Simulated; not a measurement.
## Property card for Mo2N

Mo₂N:
Space group R-3m, hexagonal axes (No. 166); a = 2.8739 Å, b = 2.8739 Å, c = 14.7768 Å, α = 90.00°, β = 90.00°, γ = 120.00°

```
atom  site  symmetry       x       y       z
----  ----  --------  ------  ------  ------
Mo      6c        3m  0.0000  0.0000  0.2432
N       3a       -3m  0.0000  0.0000  0.0000
```
(The calculation used a cell of 3 atoms; values per cell refer to that cell.)

Space group R-3m (No. 166); conventional cell a = 2.8739 Å, b = 2.8739 Å, c = 14.7768 Å, α = 90.00°, β = 90.00°, γ = 120.00°.

Method: DFT-PBEsol with PAW potentials. Geometry: relaxed at this level of theory. Other levels are named where they apply.

Cell and energy:

| Item | Value |
|---|---|
| Volume per atom | 11.74 Å³ |
| Density | 9.70 g/cm³ |
| Formation energy from the elements (no fitted shifts) | -0.37 eV/atom |

Electronic structure:

| Property | Value |
|---|---|
| Electronic character | metallic (no gap) |
| Density of states at the Fermi level | 0.56 states/eV per atom (mean over ±0.08 eV) |
| Gap with spin–orbit coupling | none (metallic) |

Mechanics:

| Item | Result |
|---|---|
| Bulk modulus (Birch–Murnaghan fit) | 329 GPa |
| Pressure derivative B′ | 4.4 |

Phonons:

| Property | Value |
|---|---|
| Highest zone-centre frequency | 632 cm⁻¹ |
| Zone-centre stability | no imaginary mode at Γ |

The workflow started from a Materials Project entry (that database holds measured and hypothetical structures alike); the Crystallography Open Database copy checked does not list it. COD files the formula under space group No. 141, so this cell is another polymorph or a model. Its standing as an ambient phase is unchecked. The cell was relaxed with PBEsol under the symmetry of its start. No spin polarisation was allowed. With an odd number of electrons in the cell and no spin polarisation, the count alone makes it a metal. As this level gives no gap, phonon frequencies hold no LO–TO term and depend on the k-mesh and smearing (Fermi–Dirac, 0.1 eV here). The references are the lowest solids computed at this level, not always the standard phases (solids in place of the gases). Spin–orbit coupling is left out wherever it is not named.

Potentials: the earlier of the program's two PAW sets. The files were generated under PBE; for other functionals the program regenerates the frozen cores, and for LDA and PBEsol the local potential too.
